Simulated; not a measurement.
**How settings move the results for ThP**

```
CELL_PARAMETERS angstrom
0.00000 2.93372 2.93372
2.93372 0.00000 2.93372
2.93372 2.93372 0.00000
ATOMIC_POSITIONS crystal
Th 0.50000 0.50000 0.50000
P 0.00000 0.00000 0.00000
```

Atoms are numbered in the order listed.

Structure from Materials Project entry mp-931 (possibly hypothetical), not relaxed further.

Spin–orbit coupling is left out, though it moves levels of the heavy atoms by tenths of an eV or more.

Theory: DFT, PBEsol, all-electron LAPW, scalar-relativistic.

Settings: a Γ-centred 11×11×11 k mesh, Fermi–Dirac smearing of 0.08 eV, basis error target 0.5 meV/atom, no spin polarisation. One setting is then changed at a time.

| k mesh | free energy less the base's (meV/atom) | P (GPa) | cutoff chosen (eV) |
| --- | --- | --- | --- |
| 11×11×11 (base) | 0.0 | -3.73 | 175 |
| 3×3×3 | 71.9 | -2.84 | 175 |
| 6×6×6 | -4.7 | -3.72 | 175 |
| 8×8×8 | 0.6 | -3.71 | 175 |
| 15×15×15 | -0.6 | -3.75 | 175 |

Run times: 5 timed runs behind this (inputs of 2 atoms) took 2.4 to 27 s of wall time each (median 7.7 s), on one thread (processor not recorded). The program was a development build.
